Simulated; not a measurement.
BeCdS2:
```xyz
4
Lattice="3.7181 0.0000 0.0000 -1.8590 3.2199 0.0000 0.0000 0.0000 6.3558" Properties=species:S:1:pos:R:3 pbc="T T T"
Cd     0.0000     2.1466     0.1321
S      0.0000     2.1466     2.6045
Be     1.8590     1.0733     3.2269
S      1.8590     1.0733     5.2862
```

This is the PBEsol-relaxed structure.

Task: All from the unnamed program at the PBEsol level (PAW), unless another level is named. Estimate the largest static χ(2) component.

Result: 60 pm/V.

Task: Predict the electronic dielectric constant ε∞ (DFPT).

Result: 5.67 (xx = yy), 6.44 (zz).

Task: And the static dielectric constant ε0 (ions relaxed, cell fixed)?

Result: 9.02 (xx = yy), 8.88 (zz).

Task: Next, the Born charges (a third of the trace)?

Result: Cd +1.95, S -1.98 to -1.77, Be +1.80 e.

Space group P3m1. The start of the workflow was typed in or built on a structure type; neither database checked (COD, Materials Project) lists it. Its standing as an ambient phase is unchecked. The cell was relaxed with PBEsol under the symmetry of its start; its stability against distortions is not shown here. The volume moved by 22 % from the start of the relaxation. Scalar-relativistic: spin–orbit coupling is off unless named, which matters more the heavier the elements.

Potentials: the earlier of the program's two PAW sets. The files were generated under PBE; for other functionals the program regenerates the frozen cores, and for LDA and PBEsol the local potential too.
